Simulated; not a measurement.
Input file for the program:

Input:
```yaml
crystal:
  lattice:
    - [3.0263948055, 0.0, 0.0]
    - [-1.5131974028, 2.6209347835, 0.0]
    - [0.0, 0.0, 40.0]
  periodic: [true, true, false]
  atoms:
    - { symbol: N, position: [0.3333333333, 0.6666666667, 0.4125145898] }
    - { symbol: Si, position: [0.6666666667, 0.3333333333, 0.4247642928] }
    - { symbol: N, position: [0.6666666667, 0.3333333333, 0.4685308365] }
    - { symbol: Ta, position: [0.0, 0.0, 0.5] }
    - { symbol: N, position: [0.6666666667, 0.3333333333, 0.5314691635] }
    - { symbol: Si, position: [0.6666666667, 0.3333333333, 0.5752357072] }
    - { symbol: N, position: [0.3333333333, 0.6666666667, 0.5874854102] }
kpoints:
  mp_grid: { grid: [24, 24, 1] }
basis: { xc_grid: 2 }
hamiltonian:
  xc: pbe
  pseudopotentials: { kind: paw }
scf:
  occupations: { method: gaussian, width: 0.05 }
relax:
  f_tol: 0.005
  max_steps: 150
output:
  eigenvalues: true
  stress: true
  write_potential: true
  volumetric_format: []
```

Output (shortened):

```
WARN output.stress: scf.convergence.dr2_threshold = 2.5e-8 eV (the default of a walk held to its f_tol) is looser than the 7e-10 eV advised for a printed …
Pseudopotential: N, paw, valence charge 5
Pseudopotential: Si, paw, valence charge 4
Pseudopotential: Ta, paw, valence charge 13
Functional definition: PBE
Crystal: 7 atoms, lattice volume = 317.279 Å³
Basis set: ecut = 420 eV, 6109 PW (Γ), exchange–correlation on 48×48×540 points (8 copies of the dense FFT grid, shifted against one another)
Bands: 28, of which v1, the nominal top of the filled ones, is band 21 counted from 1 (20 counted from 0)
Symmetry: 12 space group operations
Space group: P-6m2 (ITA 187), of the structure as read, at distance tolerance 6.8e-5 Å
k-points: 61 of 576 (time reversal used)
SCF iter   1: F=—  HF=-12746.681006 eV  |F-HF|=—  |Δ(HF+E_count)|=         —  Δρ=3.30e-3  dr2=2.75e-1  ethr=1.77e-3  ⟨swp⟩=13.5  Hψ=14951  notcnv=0  defer=6
preconditioner: auto → LDOS
SCF iter   2: F=—  HF=-12746.650101 eV  |F-HF|=—  |Δ(HF+E_count)|=   3.09e-2  Δρ=2.38e-3  dr2=4.37e-2  ethr=6.70e-4  ⟨swp⟩=4.9  Hψ=4286  notcnv=0  defer=119
SCF iter   3: F=—  HF=-12746.641402 eV  |F-HF|=—  |Δ(HF+E_count)|=   8.70e-3  Δρ=1.02e-3  dr2=1.11e-2  ethr=1.07e-4  ⟨swp⟩=4.2  Hψ=4169  notcnv=0  defer=119
SCF iter   4: F=—  HF=-12746.639862 eV  |F-HF|=—  |Δ(HF+E_count)|=   1.54e-3  Δρ=4.72e-4  dr2=2.19e-3  ethr=2.70e-5  ⟨swp⟩=2.9  Hψ=3036  notcnv=0  defer=119
SCF iter   5: F=—  HF=-12746.639616 eV  |F-HF|=—  |Δ(HF+E_count)|=   2.46e-4  Δρ=1.63e-4  dr2=1.84e-4  ethr=5.34e-6  ⟨swp⟩=3.0  Hψ=2871  notcnv=0  defer=119
SCF iter   6: F=—  HF=-12746.639513 eV  |F-HF|=—  |Δ(HF+E_count)|=   1.03e-4  Δρ=4.61e-5  dr2=3.42e-6  ethr=4.49e-7  ⟨swp⟩=3.7  Hψ=3821  notcnv=0  defer=119
SCF iter   7: F=—  HF=-12746.639525 eV  |F-HF|=—  |Δ(HF+E_count)|=   1.19e-5  Δρ=2.24e-5  dr2=1.20e-6  ethr=1.52e-9  ⟨swp⟩=34.9  Hψ=25933  notcnv=0
iter 8 did not close the SCF: its close was put off until two iterations running show no level that it waits for move by more than its bar …
SCF iter   8: F=-12746.639528 eV  HF=-12746.639527 eV  |F-HF|=6.03e-7  |Δ(HF+E_count)|=   1.77e-6  Δρ=6.48e-6  dr2=7.77e-8  ethr=1.52e-9  ⟨swp⟩=20.2  Hψ=19465  notcnv=0
SCF iter   9: F=-12746.639528 eV  HF=-12746.639527 eV  |F-HF|=1.61e-7  |Δ(HF+E_count)|=   4.70e-7  Δρ=1.89e-6  dr2=4.94e-9  ethr=1.90e-10  ⟨swp⟩=14.9  Hψ=17005  notcnv=0
SCF 1 converged in 9 iterations: F = -12746.639528 eV  dr2 = 4.94e-9
relax step   1: F+E_penalty+E_count = -12746.63952755 eV  Δ(F+E_penalty+E_count) = +0.000e0 eV  max|allowed force component| = 4.350e-1 eV/Å  Δτ_max = 0.0000 Å  (9 SCF iters, dr2 threshold 6.25e-7 eV, accepted)
Crystal: 7 atoms, lattice volume = 317.279 Å³
iter 1 solved again at ethr=7.57e-5 eV; its pass at ethr=3.10e-3 eV (dr2=3.10e-2 eV) is discarded
SCF iter   1: F=—  HF=-12746.656604 eV  |F-HF|=—  |Δ(HF+E_count)|=         —  Δρ=3.20e-3  dr2=3.15e-2  ethr=7.57e-5  ⟨swp⟩=3.0  Hψ=7645  notcnv=0  defer=147
preconditioner: auto → LDOS
SCF iter   2: F=—  HF=-12746.653706 eV  |F-HF|=—  |Δ(HF+E_count)|=   2.90e-3  Δρ=1.62e-3  dr2=1.43e-2  ethr=7.57e-5  ⟨swp⟩=3.6  Hψ=3477  notcnv=0  defer=147
SCF iter   3: F=—  HF=-12746.649422 eV  |F-HF|=—  |Δ(HF+E_count)|=   4.28e-3  Δρ=4.46e-4  dr2=8.84e-4  ethr=3.48e-5  ⟨swp⟩=3.4  Hψ=3971  notcnv=0  defer=147
SCF iter   4: F=—  HF=-12746.649325 eV  |F-HF|=—  |Δ(HF+E_count)|=   9.70e-5  Δρ=1.05e-4  dr2=5.87e-5  ethr=2.16e-6  ⟨swp⟩=3.1  Hψ=3423  notcnv=0  defer=147
SCF iter   5: F=-12746.649331 eV  HF=-12746.649330 eV  |F-HF|=1.05e-6  |Δ(HF+E_count)|=   4.89e-6  Δρ=3.80e-5  dr2=5.13e-6  ethr=2.89e-8  ⟨swp⟩=35.3  Hψ=28759  notcnv=0
SCF 2 converged in 5 iterations: F = -12746.649331 eV  dr2 = 5.13e-6
relax step   2: F+E_penalty+E_count = -12746.64933104 eV  Δ(F+E_penalty+E_count) = -9.803e-3 eV  max|allowed force component| = 2.008e-1 eV/Å  Δτ_max = 0.0384 Å  (5 SCF iters, dr2 threshold 1.18e-5 eV, accepted)
Crystal: 7 atoms, lattice volume = 317.279 Å³
SCF iter   1: F=—  HF=-12746.652755 eV  |F-HF|=—  |Δ(HF+E_count)|=         —  Δρ=8.41e-4  dr2=1.55e-3  ethr=6.12e-5  ⟨swp⟩=2.5  Hψ=4060  notcnv=0  defer=154
preconditioner: auto → LDOS
SCF iter   2: F=—  HF=-12746.652300 eV  |F-HF|=—  |Δ(HF+E_count)|=   4.55e-4  Δρ=2.95e-4  dr2=2.56e-4  ethr=3.78e-6  ⟨swp⟩=4.4  Hψ=5071  notcnv=0  defer=154
SCF iter   3: F=—  HF=-12746.652263 eV  |F-HF|=—  |Δ(HF+E_count)|=   3.73e-5  Δρ=9.97e-5  dr2=4.31e-5  ethr=6.23e-7  ⟨swp⟩=3.2  Hψ=3349  notcnv=0  defer=154
iter 4 did not close the SCF: its close was put off until two iterations running show no level that it waits for move by more than its bar …
SCF iter   4: F=-12746.652254 eV  HF=-12746.652254 eV  |F-HF|=3.15e-7  |Δ(HF+E_count)|=   8.45e-6  Δρ=2.44e-5  dr2=1.99e-6  ethr=6.14e-9  ⟨swp⟩=29.0  Hψ=26784  notcnv=0
SCF iter   5: F=-12746.652255 eV  HF=-12746.652254 eV  |F-HF|=3.15e-7  |Δ(HF+E_count)|=   2.14e-7  Δρ=8.30e-6  dr2=1.96e-7  ethr=4.84e-9  ⟨swp⟩=17.3  Hψ=19536  notcnv=0
SCF 3 converged in 5 iterations: F = -12746.652255 eV  dr2 = 1.96e-7
relax step   3: F+E_penalty+E_count = -12746.65225471 eV  Δ(F+E_penalty+E_count) = -2.924e-3 eV  max|allowed force component| = 4.018e-2 eV/Å  Δτ_max = 0.0110 Å  (5 SCF iters, dr2 threshold 2.52e-6 eV, accepted)
Crystal: 7 atoms, lattice volume = 317.279 Å³
SCF iter   1: F=—  HF=-12746.652342 eV  |F-HF|=—  |Δ(HF+E_count)|=         —  Δρ=7.69e-5  dr2=4.87e-5  ethr=2.97e-7  ⟨swp⟩=3.4  Hψ=4313  notcnv=0
preconditioner: auto → LDOS
SCF iter   2: F=—  HF=-12746.652314 eV  |F-HF|=—  |Δ(HF+E_count)|=   2.76e-5  Δρ=6.42e-5  dr2=3.06e-5  ethr=1.19e-7  ⟨swp⟩=3.5  Hψ=4265  notcnv=0
SCF iter   3: F=—  HF=-12746.652305 eV  |F-HF|=—  |Δ(HF+E_count)|=   8.82e-6  Δρ=1.24e-5  dr2=7.28e-7  ethr=7.47e-8  ⟨swp⟩=3.2  Hψ=3081  notcnv=0
SCF iter   4: F=-12746.652306 eV  HF=-12746.652306 eV  |F-HF|=6.24e-8  |Δ(HF+E_count)|=   4.28e-7  Δρ=4.09e-6  dr2=6.57e-8  ethr=2.46e-10  ⟨swp⟩=25.5  Hψ=22462  notcnv=0
SCF 4 converged in 4 iterations: F = -12746.652306 eV  dr2 = 6.57e-8
relax step   4: F+E_penalty+E_count = -12746.65230573 eV  Δ(F+E_penalty+E_count) = -5.101e-5 eV  max|allowed force component| = 3.353e-3 eV/Å  Δτ_max = 0.0012 Å  (4 SCF iters, dr2 threshold 1.01e-7 eV, accepted)
Crystal: 7 atoms, lattice volume = 317.279 Å³
iter 1 solved again at ethr=1.62e-10 eV; its pass at ethr=3.10e-3 eV (dr2=6.62e-8 eV) is discarded
SCF iter   1: F=—  HF=-12746.652366 eV  |F-HF|=—  |Δ(HF+E_count)|=         —  Δρ=5.03e-6  dr2=7.15e-8  ethr=1.62e-10  ⟨swp⟩=2.6  Hψ=5634  notcnv=0
preconditioner: auto → LDOS
SCF iter   2: F=—  HF=-12746.652306 eV  |F-HF|=—  |Δ(HF+E_count)|=   6.03e-5  Δρ=4.98e-6  dr2=7.42e-8  ethr=1.62e-10  ⟨swp⟩=4.4  Hψ=4558  notcnv=0
SCF iter   3: F=-12746.652306 eV  HF=-12746.652306 eV  |F-HF|=1.74e-8  |Δ(HF+E_count)|=   4.01e-8  Δρ=1.60e-6  dr2=4.31e-9  ethr=6.10e-11  ⟨swp⟩=15.5  Hψ=19560  notcnv=0
SCF 5 converged in 3 iterations: F = -12746.652306 eV  dr2 = 4.31e-9
relax step   5: F+E_penalty+E_count = -12746.65230576 eV  Δ(F+E_penalty+E_count) = -3.581e-8 eV  max|allowed force component| = 3.370e-3 eV/Å  Δτ_max = 0.0000 Å  (3 SCF iters, accepted)
WARN: The output density's exchange-correlation potential varies sharply where the density is thin …
the relaxation is at rest under the 12 symmetry operations that the run kept from its start: a minimum is not shown …
SCF converged after 3 iterations
Stability not checked: this state was not tested for a lower state beside it, because too few of the mixer's solves of this state at the end of the SCF gave a …
Free energy (F): -12746.652306 eV
Harris-Foulkes:  -12746.652306 eV  (|F-HF|=1.74e-8)
Internal energy: -12746.650022 eV  (E = F + TS)
E sigma→0 (E₀):  -12746.651164 eV
Entropy (-TS):   -0.002284 eV (-0.326 meV/atom)
Fermi energy:    -5.496804 eV
--- Per-component energies (eV) ---
  E_band       = -804.339650
  E_kinetic    = 980.549026
  E_local      = -142679.449846  (includes V_loc(G=0)·N_el)
  E_nonlocal   = 242.411613
  E_hartree    = 70726.961571
  E_xc         = -571.672029
  E_vxc        = -606.574176  (∫ρ·V_xc dr)
  E_paw        = -9931.759964  (= ΣΔE_a)
  E_vpaw       = -195.194844  (= ΣTr[D̂ρ^β])
  E_aug_tail   = 0.000609  (compensation charges beyond the density's cutoff)
  E_ewald      = 68486.308998
  E_smearing   = -0.002284  (= −TS)
  E_closure    =  0.000000  (closes the sum)
  Σ components = -12746.652306   (vs F -12746.652306, Δ=0.00e0)
  [band-id]    e_kinetic+e_local+e_nonlocal+2·e_hartree+e_vxc+e_vpaw+e_augmentation_tail = -804.334477   (vs E_band -804.339650, Δ=5.17e-3)
--- Forces (eV/Å), atoms counted from 1 ---
  atom   1  N      0.00000000     0.00000000    -0.00003398
  atom   2  Si     0.00000000     0.00000000    -0.00254981
  atom   3  N      0.00000000     0.00000000     0.00337008
  atom   4  Ta     0.00000000     0.00000000     0.00000000
  atom   5  N      0.00000000     0.00000000    -0.00337008
  atom   6  Si     0.00000000     0.00000000     0.00254981
  atom   7  N      0.00000000     0.00000000     0.00003398
  max |Σ_I F_I| component: 1.48e-16 eV/Å
--- 2D stress c σ (N/m, compression-positive) ---
      -12.101784       0.000000       0.000000
        0.000000     -12.101784       0.000000
        0.000000       0.000000       0.000000
  P = ½ c Tr σ = -12.1018 N/m
--- Band table (eV; the first three rows and the last of 61) ---
  k-point 0: bands = ["-73.3526", "-39.9680", "-39.5889", "-39.5889", "-23.4406", "-23.2576", "-21.2974", "-19.7241", "-13.8315", "-10.7800", "-9.3248", "-9.3248", "-9.1186", "-9.1186", "-8.8129", "-8.8129", "-8.7443", "-7.6442", "-7.6442", "-7.4174", …
  k-point 1: bands = ["-73.3517", "-39.9652", "-39.6037", "-39.5920", "-23.4139", "-23.2333", "-21.2726", "-19.7241", "-13.8037", "-10.7900", "-9.4601", "-9.3323", "-9.2660", "-9.1500", "-8.9092", "-8.8024", "-8.6885", "-7.6862", "-7.6729", "-7.3655", …
  k-point 2: bands = ["-73.3490", "-39.9569", "-39.6468", "-39.6012", "-23.3346", "-23.1609", "-21.2001", "-19.7243", "-13.7240", "-10.8250", "-9.7987", "-9.6468", "-9.3674", "-9.2397", "-9.1599", "-8.7572", "-8.5795", "-7.7591", "-7.7556", "-7.3019", …
  k-point 60: bands = ["-73.2923", "-40.2110", "-40.0967", "-39.7782", "-20.6348", "-20.6329", "-20.1570", "-20.1152", "-14.2709", "-13.9866", "-13.1010", "-12.9906", "-11.4209", "-10.9940", "-9.9996", "-9.9232", "-9.4935", "-8.1216", "-7.5296", "-7.2067", …
  ° read free of the cell's end (the report's vacuum.weakly_bound_levels)
--- Relaxed structure (5 steps of the walk, 5 accepted, 0 SCFs on fresh bases) ---
  F+E_penalty+E_count = -12746.65230576 eV   max|allowed force component| = 3.370e-3 eV/Å
  cell:  # Å, volume = 317.2793 Å³
    - [3.0263948055321785, 2.886753354157771e-11, 0.0]
    - [-1.5131974027910893, 2.620934783457699, 0.0]
    - [0.0, 0.0, 40.0]
  atoms:
    - { symbol: N, position: [0.33333333333333326, 0.6666666666666666, 0.41334089573710825] }
    - { symbol: Si, position: [0.6666666666666666, 0.33333333333333326, 0.4250804964015588] }
    - { symbol: N, position: [0.6666666666666666, 0.33333333333333326, 0.4689578699734862] }
    - { symbol: Ta, position: [-5.2867763078234667e-17, -4.7580986768957165e-17, 0.5] }
    - { symbol: N, position: [0.6666666666666666, 0.33333333333333326, 0.5310421300265137] }
    - { symbol: Si, position: [0.6666666666666666, 0.33333333333333326, 0.5749195035984412] }
    - { symbol: N, position: [0.33333333333333326, 0.6666666666666666, 0.5866591042628918] }
```

Cost: very roughly 7 core-minutes on shared cores.

This run is a variant of the relaxed cell: strain +2 % along x, +2 % along y, atoms relaxed.

The layer was typed in or built on a layer type; whether it exists free-standing was not checked. The strained cell keeps its size and symmetry.

Potentials: the later of the program's two PAW sets.

The program is a plane-wave DFT code.
